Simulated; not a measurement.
## Notes on K$_{2}$TeCl$_{6}$

```xyz
9
Lattice="0.0000 4.9611 4.9611 4.9611 0.0000 4.9611 4.9611 4.9611 0.0000" Properties=species:S:1:pos:R:3 pbc="T T T"
K     2.4806    2.4806    2.4806
K     7.4417    7.4417    7.4417
Te    0.0000    0.0000    0.0000
Cl    2.3813    4.9611    4.9611
Cl    4.9611    2.3813    4.9611
Cl    7.5409    4.9611    4.9611
Cl    4.9611    7.5409    4.9611
Cl    4.9611    4.9611    2.3813
Cl    4.9611    4.9611    7.5409
```

Single point with r2SCAN, no spin polarisation. Cutoff 500 eV, PAW datasets, 5×5×5 Γ-centred k mesh, fermi-dirac filling (width 0.1 eV).

Which orbitals make up the band edges?

Within 0.7 eV of the edges, the states project mainly on Cl p (72 %) and Te s (26 %) below the gap and on Te p (52 %) and Cl p (33 %) above it.

Is the cell too large or too small?

The pressure is 7.4 GPa (compression positive), so with the atoms held at these fractions the cell would first expand; the forces are large, so a full relaxation may end otherwise.

Is it stable against the elements?

-1.32 eV an atom against the elements' usual phases (free molecules for gases, crystals otherwise, with no correction for O₂ or N₂), so it is bound against them; other compounds may still compete. Relaxing would lower it.

Is there a gap, and of what kind?

The gap is 2.81 eV, indirect (the least direct gap found is 3.08 eV).

Origin: a known structure type with other elements, at an estimated volume, so it need not be a known compound. Caveats: no spin-orbit coupling, which can shift this gap by tenths of an eV; atoms or cell far from equilibrium.

The run behind this (9 atoms in its input) took 2.5 min (wall time) on one thread (processor not recorded). The program was a development build.
